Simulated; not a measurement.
InCl in space group Cmcm (No. 63; In on 4c, Cl on 4c) at seven volumes, plane-wave PAW PBE, shape and atoms relaxed at each. One row is withheld.

```
V (Å³/atom)  P (GPa)
-----------  -------
28.522          1.54
29.462          0.88
30.403          0.39
31.343          0.00
32.283         -0.26
33.223             ?
34.164         -0.46
```

Question: Fit the shown pressures and predict the withheld one.

Answer: P = (3/2)B₀(x^(7/2) − x^(5/2))[1 + (3/4)(B′ − 4)(x − 1)] with x = (V₀/V)^(2/3). Least squares on the six rows gives V₀ = 31.375 Å³/atom, B₀ = 9.7 GPa, B′ = 11.79. At V = 33.223, x = 0.9626 and P = -0.39 GPa. The run itself gave -0.40 GPa.

The first step of the workflow began from a Materials Project structure, measured or hypothetical; the Crystallography Open Database copy checked does not list it. COD files the formula under space group No. 198, so this cell is another polymorph or a model. Whether it is the stable phase at ambient conditions was not checked. The PBE relaxation kept the symmetry of its start; whether a distortion lowers the energy is not shown. A crystal of weakly bound chains computed without a dispersion correction: the cell and the soft elastic constants depend strongly on that.

Potentials: the later of the program's two PAW sets.
